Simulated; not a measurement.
# ZnSe structure problem

```
ZnSe
1.0
    0.00000     2.68384     2.68384
    2.68384     0.00000     2.68384
    2.68384     2.68384     0.00000
Se Zn
1 1
Direct
  0.00000   0.00000   0.00000
  0.50000   0.50000   0.50000
```

Problem. Compute the reciprocal basis b1, b2, b3 (a_i·b_j = 2π δ_ij).

Solution. rows in 1/Å:
```
-1.1706   1.1706   1.1706
 1.1706  -1.1706   1.1706
 1.1706   1.1706  -1.1706
```

Zone volume 6.416 Å⁻³.

Problem. Reduce the Γ-centred 14×14×14 Monkhorst–Pack mesh by symmetry and time reversal: how many points are left?

Solution. 104 of 2744.

Problem. Give a standard band path and its points in this reciprocal basis.

Solution. Several could match; the one computed here: the path of Hinuma et al. (seekpath, lattice type cF2): Γ–X, X–U, K–Γ, Γ–L, L–W, W–X.

```csv
point,k1,k2,k3
Γ,0.0000,0.0000,0.0000
X,0.5000,0.0000,0.5000
U,0.6250,0.2500,0.6250
K,0.3750,0.3750,0.7500
L,0.5000,0.5000,0.5000
W,0.5000,0.2500,0.7500
```

Relaxed structure: PBE, not spin-polarised, no dispersion term. The cell is a decorated prototype, which may or may not be a known phase. Analysis: spglib and pymatgen, 0.01 Å.
